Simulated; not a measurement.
ZrO₂:
```xyz
12
Lattice="7.5801 0.0000 0.0000 0.0000 3.3988 0.0000 0.0000 0.0000 5.3491" Properties=species:S:1:pos:R:3 pbc="T T T"
Zr     6.2966     0.8497     0.7767
Zr     1.2835     2.5491     4.5724
Zr     5.0735     2.5491     3.4512
Zr     2.5066     0.8497     1.8978
O      0.8383     0.8497     0.5729
O      6.7418     2.5491     4.7761
O      2.9518     2.5491     3.2474
O      4.6283     0.8497     2.1016
O      2.7178     2.5491     0.6849
O      4.8622     0.8497     4.6642
O      1.0722     0.8497     3.3594
O      6.5079     2.5491     1.9896
```

Relaxed with LDA. Special points in fractions of this cell's reciprocal vectors: Γ (0.000, 0.000, 0.000); X (0.500, 0.000, 0.000); S (0.500, 0.500, 0.000); Y (0.000, 0.500, 0.000); Z (0.000, 0.000, 0.500); U (0.500, 0.000, 0.500); R (0.500, 0.500, 0.500); T (0.000, 0.500, 0.500).

Question: List the band energies nearest the valence-band maximum at these points for plane-wave PAW LDA.

Answer: In eV from the valence-band maximum; about four levels below and three above (degenerate sets whole), none deeper than 8.9 eV; points with the same levels are listed once.

```csv
k,below,above
Γ,-0.61 -0.57 -0.55 -0.25,4.17 4.60 4.66
X,-0.62 -0.62 -0.42 -0.42,4.58 4.58 4.75 4.75
S,-0.43 -0.43 -0.43 -0.43,4.90 4.90 4.90 4.90
Y,-0.39 -0.39 -0.12 -0.12,4.66 4.66 4.99 4.99
Z,-0.53 -0.53 -0.44 -0.44,4.56 4.56 5.04 5.04
U,-0.60 -0.60 -0.37 -0.37,4.93 4.93 4.95 4.95
R,-0.43 -0.43 -0.43 -0.43,4.78 4.78 4.78 4.78
T,-0.69 -0.69 -0.36 -0.36,4.42 4.42 5.15 5.15
```

Space group Pnma. The workflow started from a Materials Project entry (that database holds measured and hypothetical structures alike); the Crystallography Open Database copy checked does not list it. It is not the phase usual at ambient conditions (space group No. 14). Symmetry was held in the LDA relaxation; its stability against distortions is not shown here. No spin polarisation was allowed. Scalar-relativistic: spin–orbit coupling is off unless named, which matters more the heavier the elements.

Potentials: the later of the program's two PAW sets.
